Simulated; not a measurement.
# HfO2: excitons and shallow donors from band masses and screening

All numbers below come from DFT LDA, scalar-relativistic, plane waves, PAW.

Plane waves to 420 eV, a k mesh through Γ of 6×6×8 on the computed 6-atom cell and Gaussian smearing (0.02 eV); no spin polarisation.

Relaxed cell: P4_2/mnm, a = 4.789 Å, b = 4.789 Å, c = 3.186 Å, α = 90.00°, β = 90.00°, γ = 90.00°, 6 atoms in the primitive cell. This rutile-type form isn't the usual stable structure of the compound.

The calculation gives a Kohn–Sham gap of 3.88 eV, an electron mass of 0.695 mₑ and a hole mass of 2.1 mₑ (harmonic means over x, y, z and over the bands degenerate at each edge), and ε∞ = 5.05 (independent particles, mean of the diagonal). Masses and screening differ among the axes, which the isotropic model averages.

Problem. Estimate the binding energy and radius of a Wannier–Mott exciton and of a shallow donor, and say whether the hydrogenic model can hold.

Solution. The reduced mass is μ = mₙmₕ/(mₙ + mₕ) = 0.522 mₑ, with mₙ and mₕ the band masses. With E_b = 13.606 eV × μ/ε² and a = 0.529 Å × ε/μ (μ in mₑ) the exciton has E_b = 278 meV and a = 5.1 Å. For a donor μ is the electron mass: 370 meV and 3.8 Å. The radius isn't large against the shortest lattice vector (3.19 Å), so the continuum picture is doubtful and the numbers are only a scale. In a polar crystal the ions screen too, so a state bound more weakly than an optical phonon feels the larger static constant, which lowers the energy and widens the orbit. The other way, the small Kohn–Sham gap and the missing local fields make ε∞ too large and the masses tend to be too light, which underbinds.

Spin-orbit coupling is left out, which matters for the bands of heavy elements.

Time and hardware: 3 of the runs behind this (inputs of 6 atoms) needed 22 s to 6.8 min of wall time each, on one thread of Intel Xeon at 2.5 GHz (Skylake/Cascade Lake). Of these: LDA single point, 3.2 min. Launch command: `dft run input.yaml --threads 1 --pin off --max-ram 2560MiB --backend cpu --events-out ev --progress --plain --runs-dir out`. The hosts were shared with other jobs. The program was a development build.
